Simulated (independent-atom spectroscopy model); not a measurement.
# DyNi₅: calculated X-ray and electron spectroscopy data

Density 9.291 g/cm³ (from a cell in the Crystallography Open Database); formula mass 456 g/mol; mass fractions Dy 35.6 %, Ni 64.4 %.

**Photon attenuation.** Calculated by the mixture rule from the Elam, Ravel and Sieber tables (narrow beam).

```
hν (keV)  μ/ρ (cm²/g)  half-value layer (mm)  photo (%)  coherent (%)  incoherent (%)
       5        257.6                0.00290       98.4           1.6             0.0
    5.63        188.8                0.00395       98.0           2.0             0.0
      10        237.9                0.00314       99.0           0.9             0.0
   17.48        54.20                 0.0138       97.7           2.2             0.2
    22.2        28.37                 0.0263       96.6           3.1             0.4
    93.6        1.752                  0.426       87.7           5.2             7.0
     100        1.483                  0.503       86.3           5.5             8.3
   140.5       0.6551                   1.14       75.5           6.8            17.7
     300       0.1654                   4.51       36.5           6.6            56.9
     511      0.09641                   7.74       15.8           4.0            80.1
```

**Electron-excited X-ray lines.** Line intensities are computed for a thin foil, without absorption or detector efficiency. Only a fixed set of main lines is modelled (Kα, Kβ; from Sc Lℓ, Lη, Lα, Lβ1-4,6,15, Lγ1-3; from Gd Mα and Mβ, which are rough), and Siegbahn partners within 80 eV are merged at their weighted mean. Lines under 0.5 % are left out.

Conditions: 200 keV beam, spectrum up to 40 keV.

Peaks as energy (keV) (assignment, relative intensity): 0.743 (Ni Lℓ, 6.9), 0.760 (Ni Lη, 1.8), 0.851 (Ni Lα1,2, 93.4), 0.868 (Ni Lβ1, 25.7), 0.940 (Ni Lβ3,4, 5.0), 1.291 (Dy Mα1,2, 13.6), 1.328 (Dy Mβ, 5.2), 5.743 (Dy Lℓ, 0.84), 6.491 (Dy Lα1,2, 19.8), 7.204 (Dy Lβ4, 1.7), 7.248 (Dy Lβ1, 8.7), 7.370 (Dy Lβ3, 2.3), 7.472 (Ni Kα1,2, 100.0), 7.636 (Dy Lβ2,15, 3.3), 8.265 (Ni Kβ1,3, 13.6), 8.426 (Dy Lγ1, 1.5), 8.737 (Dy Lγ2,3, 0.97).

**Electron mean free paths.** Calculated: TPP-2M for λ, Dirac partial waves of free atoms for elastic scattering, and the effective attenuation length L = λ(1 − 0.738 ω), ω being the single-scattering albedo. The TPP-2M gap parameter is set to 0, which shortens the paths if the solid is an insulator. Both formulas are extrapolated above 2 keV.

TPP-2M valence count per formula unit: 59; free-electron plasmon energy 31.6 eV.

| energy (eV) | inelastic λ (nm) | elastic (nm) | transport (nm) | albedo | attenuation length (nm) |
| --- | --- | --- | --- | --- | --- |
| 100 | 0.424 | 0.273 | 0.734 | 0.366 | 0.309 |
| 275 | 0.640 | 0.382 | 1.05 | 0.379 | 0.461 |
| 300 | 0.673 | 0.397 | 1.10 | 0.380 | 0.485 |
| 1000 | 1.52 | 0.735 | 3.60 | 0.297 | 1.19 |
| 1400 | 1.96 | 0.883 | 5.50 | 0.263 | 1.58 |
| 2000 | 2.59 | 1.08 | 8.79 | 0.228 | 2.15 |
| 2470 | 3.06 | 1.22 | 11.8 | 0.206 | 2.59 |
| 3000 | 3.58 | 1.36 | 15.4 | 0.188 | 3.08 |
